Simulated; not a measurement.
# Bi₂C₃N₆: ²⁰⁹Bi NMR of the central transition

Cell: a Materials Project structure (computed, not necessarily an observed phase), its atoms then relaxed with PBE in this cell.

Space group R-3c:H (No. 167); a = 6.8367, c = 29.9099 Å, γ = 120.00°.

```
site  Wyckoff  site symmetry       x       y       z
  Bi      12c             3.  0.0000  0.0000  0.8378
   C      18e             .2  0.6175  0.9508  0.9167
   N      36f              1  0.6480  0.9163  0.8775
```

One atom of each set is listed; the run and its k-mesh use a cell of 22 atoms with edges of 10.72, 10.72, 10.72 Å.

Level of theory: DFT, r2SCAN, plane waves and PAW, scalar-relativistic, 500 eV cutoff, Γ-centred 5×5×5 k-points, Fermi–Dirac smearing 0.02 eV.

²⁰⁹Bi has I = 9/2 and Q = -516.0 mb (Pyykkö 2018); at 18.8 T its Larmor frequency is ν₀ = 130.9 MHz (from the bare nuclear moment; shielding lowers the observed one by a per cent or two). Only the quadrupole interaction is simulated: positions count from each site's isotropic chemical shift, and shift anisotropy, dipolar and J coupling are left out.

(1) Give C_Q, η, the quadrupolar product P_Q = |C_Q|(1 + η²/3)^½, the second-order isotropic shift and the breadth of the pattern (static powder) for each Bi site.

## Answers

(1) 

| site | first shell | C_Q (MHz) | η | P_Q (MHz) | δ_QIS (ppm) | breadth (kHz) |
| --- | --- | --- | --- | --- | --- | --- |
| Bi | 6 N at 2.45–2.48 Å | 142 | 0.00 | 142 | -1636 | 1116 |

δ_QIS = −(ν_Q²/30ν₀²)[I(I+1) − 3/4](1 + η²/3) × 10⁶ ppm with ν_Q = 3|C_Q|/[2I(2I−1)]; it falls as 1/B₀² in ppm, and the breadth as 1/B₀ in kHz.

An axis of threefold or higher order runs through Bi, so V_zz lies along it and η is zero.

At this cell the principal stresses reach 5 GPa in size with r2SCAN, which can matter for small gradients. The largest force is 0.5 eV/Å, so the atoms aren't at the calculated equilibrium and relaxing them would move these values. Spin–orbit coupling is left out, which by the program's warning shifts gradients at and beside heavy atoms such as Bi by some per cent, and by up to a factor of two. Newer work puts Q(²⁰⁹Bi) near −420 mb, which would lower these couplings by about a fifth.

Hardware: 2 threads of Intel Xeon Processor @ 2.50GHz (Skylake/Cascade Lake) (x86_64; 62 cores open to the job, memory cap 5.0 GiB, no GPU), a shared host with a load of 0.9 a core. Wall time 2.4 min, CPU time 4.5 min, peak memory 2 GiB.
